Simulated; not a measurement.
MgGeN$_{2}$:
Space group Pna2₁ (No. 33); a = 5.4521 Å, b = 6.5570 Å, c = 5.1291 Å, α = β = γ = 90.00°

| atom | site | symmetry | x | y | z |
|---|---|---|---|---|---|
| Mg | 4a | 1 | 0.0842 | 0.6233 | 0.0000 |
| Ge | 4a | 1 | 0.0741 | 0.1259 | 0.0073 |
| N | 4a | 1 | 0.0998 | 0.6435 | 0.4051 |
| N | 4a | 1 | 0.0604 | 0.1070 | 0.3676 |

Relaxed at zero pressure with the unnamed program at the LDA level (PAW).

Q: The volume is raised by 9 % and shape and atoms relax at that volume. What pressure results, and how do the axes share the change?

A: -11.8 GPa; a 2.9 %, b 2.7 %, c 3.1 %; the energy rises by 41 meV/atom.

Q: The gap sampled on the k-mesh is 3.00 eV before. And after?

A: 2.42 eV.

Q: Give the new structure.

A: 
Space group Pna2₁ (No. 33); a = 5.611 Å, b = 6.733 Å, c = 5.290 Å, α = β = γ = 90.00°

```csv
atom,site,symmetry,x,y,z
Mg,4a,1,0.0867,0.6237,0.0003
Ge,4a,1,0.0720,0.1257,0.0077
N,4a,1,0.1036,0.6458,0.4078
N,4a,1,0.0585,0.1047,0.3642
```

The phase is kept; no other phase was compared at this pressure.

Space group Pna2_1. Symmetry was held in the LDA relaxation; of distortions, only those at the zone centre were tested, and only in the zero-pressure cell. Scalar-relativistic: spin–orbit coupling is off unless named, which matters more the heavier the elements.

Potentials: the later of the program's two PAW sets.
